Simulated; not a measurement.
### Question
LaGa2 in space group P6/mmm (No. 191; La on 1a, Ga on 2d) is relaxed with PBE (plane waves, PAW). What lattice parameters of the conventional cell result?

### Answer
a = 4.332 Å, c = 4.459 Å.

The workflow started from a Materials Project entry (that database holds measured and hypothetical structures alike); the Crystallography Open Database files this formula in space group No. 191, but the cells were not matched. Whether it is the stable phase at ambient conditions was not checked. The cell was relaxed with PBE under the symmetry of its start; its stability against distortions is not shown here. Axis ratios of metals converge slowly with the k-mesh, so a and c are less sure than the volume. Scalar-relativistic: spin–orbit coupling is off unless named, which matters more the heavier the elements.

Potentials: the later of the program's two PAW sets.
